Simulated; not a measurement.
Bi$_{2}$Se$_{3}$:
Space group R-3m, hexagonal axes (No. 166); a = b = 4.149 Å, c = 29.479 Å, α = β = 90.00°, γ = 120.00°

```csv
atom,site,symmetry,x,y,z
Bi,6c,3m,0.0000,0.0000,0.3990
Se,3a,-3m,0.0000,0.0000,0.0000
Se,6c,3m,0.0000,0.0000,0.2151
```
(The calculation used a cell of 5 atoms; values per cell refer to that cell.)

Relaxed at zero pressure with plane-wave PAW r²SCAN+D4.

Q: The volume is raised by 3 % and shape and atoms relax at that volume. What pressure results, and how do the axes share the change?

A: -0.7 GPa; a 0.4 %, b 0.4 %, c 2.2 %; the energy rises by 2 meV/atom.

Q: The gap sampled on the k-mesh is 0.68 eV before. And after?

A: 0.81 eV.

Q: Give the new structure.

A: 
Space group R-3m, hexagonal axes (No. 166); a = 4.165 Å, b = 4.165 Å, c = 30.129 Å, α = 90.00°, β = 90.00°, γ = 120.00°

| atom | site | symmetry | x | y | z |
|---|---|---|---|---|---|
| Bi | 6c | 3m | 0.0000 | 0.0000 | 0.3978 |
| Se | 3a | -3m | 0.0000 | 0.0000 | 0.0000 |
| Se | 6c | 3m | 0.0000 | 0.0000 | 0.2176 |

The phase is kept; no other phase was compared at this pressure.

The r²SCAN+D4 relaxation kept the symmetry of its start. Spin–orbit coupling is left out wherever it is not named.

Potentials: the later of the program's two PAW sets.
